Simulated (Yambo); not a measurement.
Material: GeSi (wurtzite, space group P6_3mc, No. 186) under isotropic strain of +1 % on all lattice vectors; a = b = 3.9414 Å, c = 6.4984 Å, α = β = 90.00°, γ = 120.00° (4 atoms in the cell). The PBEsol cell relaxed from Materials Project entry mp-978534 was given an isotropic strain of +1 % on all lattice vectors, and the atoms were relaxed again.

With PBE (stringent potentials; pw.x of Quantum ESPRESSO, ONCV potentials, scalar-relativistic), the gap between the mesh's edge points (Γ → Γ) is 0.374 eV.

Problem. What does a G0W0 run in Yambo give for it (3×3×2 Γ-centred k mesh, bands 9 to 379 and a 15 Ry block in the screening, 379 bands in G with the Bruneval-Gonze terminator, plasmon pole fitted at 27.2 eV)?

Solution. The correction is 0.544 eV, giving 0.918 eV, 2.5 times the PBE value.  Convergence of the G0W0 settings was not tested. The k mesh is coarse. Spin-orbit splittings are left out.

The structure is a Materials Project entry; no match was found in the copy of COD used, and its stability was not checked.
